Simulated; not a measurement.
**LiPt, settings compared**

The command:

```bash
dft run input.yaml --threads 1 --pin off --max-ram 2560MiB --backend cpu --events-out ev --progress --plain --runs-dir out
```

input.yaml:

```yaml
crystal:
  lattice:
    - [2.75016723, 0.0, 0.0]
    - [-1.37508362, 2.38171741, 0.0]
    - [0.0, 0.0, 4.26033971]
  atoms:
    - { symbol: Li, position: [0.3333, 0.6667, 0.5] }
    - { symbol: Pt, position: [0.0, 0.0, 0.0] }
  symmetry: { tolerance: 0.0003 }
kpoints:
  mp_grid: { grid: [7, 7, 4], shift: [0, 0, 0] }
magnetization:
  spin_polarized: false
scf:
  occupations: { method: tetrahedron }
hamiltonian:
  pseudopotentials: { kind: paw }
  xc: lda
basis:
  ecutwfc: 420
output:
  forces: true
  stress: true
  eigenvalues: true
  write_density: true
  write_potential: true
  elf: true
  volumetric_format: npy
relax:
  max_steps: 40
  cell: {}
```

Origin of the cell: a database entry, scaled a little.

Output of this run (shortened):

```
SCF iter   1: F=—  HF=-12447.793541 eV  Δρ=1.01e-2  dr2=1.55e-2
SCF iter   2: F=—  HF=-12447.784729 eV  Δρ=4.47e-3  dr2=2.20e-3  defer=6
SCF iter   3: F=—  HF=-12447.784902 eV  Δρ=2.11e-3  dr2=2.06e-3  defer=6
SCF iter   4: F=—  HF=-12447.783381 eV  Δρ=4.45e-4  dr2=4.18e-5  defer=6
SCF iter   5: F=—  HF=-12447.783463 eV  Δρ=6.77e-5  dr2=9.53e-7  defer=6
SCF iter   6: F=—  HF=-12447.783468 eV  Δρ=7.49e-6  dr2=1.09e-8  defer=6
SCF iter   7: F=—  HF=-12447.783469 eV  Δρ=7.42e-7  dr2=1.60e-10  defer=6
SCF iter   8: F=-12447.783469 eV  HF=-12447.783469 eV  Δρ=8.23e-8  dr2=1.65e-12
relax step   1: F+E_penalty+E_count = -12447.783469 eV  Δ(F+E_penalty+E_count) = +0.000e0 eV  max|allowed force component| = 3.007e-17 eV/Å  Δτ_max = 0.0000 Å  P = -8.519 GPa  Ω = 27.906 Å³  (8 SCF iters, accepted)
relax step   2: F+E_penalty+E_count = -12447.783559 eV  Δ(F+E_penalty+E_count) = -8.955e-5 eV  max|allowed force component| = 3.123e-17 eV/Å  Δτ_max = 0.0000 Å  P = +11.106 GPa  Ω = 24.690 Å³ […]
relax step   3: F+E_penalty+E_count = -12447.833697 eV  Δ(F+E_penalty+E_count) = -5.023e-2 eV  max|allowed force component| = 1.388e-17 eV/Å  Δτ_max = 0.0000 Å  P = -2.164 GPa  Ω = 26.453 Å³ […]
relax step   4: F+E_penalty+E_count = -12447.836614 eV  Δ(F+E_penalty+E_count) = -2.917e-3 eV  max|allowed force component| = 3.007e-17 eV/Å  Δτ_max = 0.0000 Å  P = +0.322 GPa  Ω = 25.964 Å³ […]
relax step   5: F+E_penalty+E_count = -12447.836528 eV  Δ(F+E_penalty+E_count) = +8.610e-5 eV  max|allowed force component| = 3.585e-17 eV/Å  Δτ_max = 0.0000 Å  P = +0.001 GPa  Ω = 26.017 Å³ […]
relax step   6: F+E_penalty+E_count = -12447.836116 eV  Δ(F+E_penalty+E_count) = +4.118e-4 eV  max|allowed force component| = 3.932e-17 eV/Å  Δτ_max = 0.0000 Å  P = +0.004 GPa  Ω = 26.017 Å³  stress off target by 1.16e-2 GPa […]
SCF 6 converged in 6 iterations: F = -12447.836116 eV  dr2 = 1.75e-13
basis re-selected at this cell: Δ(F+E_penalty+E_count) = +4.118e-4 eV, ΔP = +0.004 GPa vs the last step (what re-selecting the basis moved, of the pressure what is left beyond the Pulay corre […]
SCF converged after 6 iterations
Stability not checked: this state was not tested for a lower state beside it, because cold or Methfessel-Paxton smearing, or corrected tetrahedra, fill the levels in a way that the test cannot read (fill_not_monotonic; […]
Free energy (F): -12447.836116 eV
Harris-Foulkes:  -12447.836116 eV  (|F-HF|=0.00e0)
Internal energy: -12447.836757 eV  (E = F + TS)
E sigma→0 (E₀):  -12447.836116 eV
Entropy (-TS):   0.000641 eV (0.320 meV/atom)
Fermi energy:    14.755098 eV
--- Per-component energies (eV) ---
  E_band       = -333.607761
  E_kinetic    = 663.211363
  E_local      = -2341.581814  (includes V_loc(G=0)·N_el)
  E_nonlocal   = 173.273184
  E_hartree    = 898.517112
  E_xc         = -272.433576
  E_vxc        = -318.428546  (∫ρ·V_xc dr)
  E_paw        = -9196.377173  (= ΣΔE_a)
  E_vpaw       = -307.116337  (= ΣTr[D̂ρ^β])
  E_aug_tail   = 0.000180  (compensation charges beyond the density's cutoff)
  E_ewald      = -2372.909902
  E_core_change = 0.463869  (= ΣΔE_core)
  E_smearing   = 0.000641  (= −TS)
  Σ components = -12447.836116   (vs F -12447.836116, Δ=0.00e0)
--- Forces (eV/Å), atoms counted from 1 ---
  atom   1  Li    -0.000000    -0.000000     0.000000
  atom   2  Pt     0.000000     0.000000    -0.000000
  max |Σ_I F_I| component: 1.39e-17 eV/Å
--- Stress (GPa, compression-positive) ---
        0.000813      -0.000000      -0.000000
       -0.000000       0.000813       0.000000
       -0.000000       0.000000       0.011571
  P = ⅓ Tr σ = 0.0044 GPa (0.044 kbar)
--- Relaxed structure (5 steps of the walk, 4 accepted, 1 SCFs on fresh bases) ---
  F+E_penalty+E_count = -12447.836116 eV   max|allowed force component| = 3.932e-17 eV/Å   (the final SCF, on the basis selected at the relaxed cell)
  cell:  # Å, volume = 26.0165 Å³
    - [2.697118, 2.831e-9, 0.0]
    - [-1.348559, 2.335773, 0.0]
    - [0.0, 0.0, 4.129700]
  atoms:
    - { symbol: Li, position: [0.333333, 0.666667, 0.5] }
    - { symbol: Pt, position: [-1.850e-17, 0.0, 0.0] }
```

The same input was run again with these changes:

1. `scf.mixing.preconditioner` default → local_kerker; `scf.n_extra_bands` default → 8
2. `basis.xc_grid` default → 2
3. `scf.lower_state_search` default → standard
4. `crystal.atoms` misspelt as Atoms; `scf.max_iter` default → 60

```tsv
run	end	SCF iterations	volume (Å³/atom)	max force component (eV/Å)	gap on mesh (eV)	moment (μB)	ΔE(σ→0) (meV/atom)
base	converged	44	13.01	0.000	none	–	0
1	converged	43	13.01	0.000	none	–	0.00
2	converged	44	13.01	0.000	none	–	0.00
3	converged	50	13.01	0.000	none	–	0.00
4	input refused	0	–	–	–	–	–
```

Energies are compared only where functional, datasets, charge and starting cell are the same.

Caveats of the base run: forces and stress under tetrahedra may miss the slope of the energy; no moments, though an odd count or open d shells may carry them; no spin-orbit coupling, though heavy elements are present; the k mesh is coarse if the cell is a metal; the relaxation held the start's symmetry, so the end may be a saddle point.

Run 3: the end state was compared with a single point and may differ.

The base run took 6.5 s on 1 thread of Arm Neoverse V1, with other jobs on the host, peak memory 0.28 GiB, from the program's own first density.
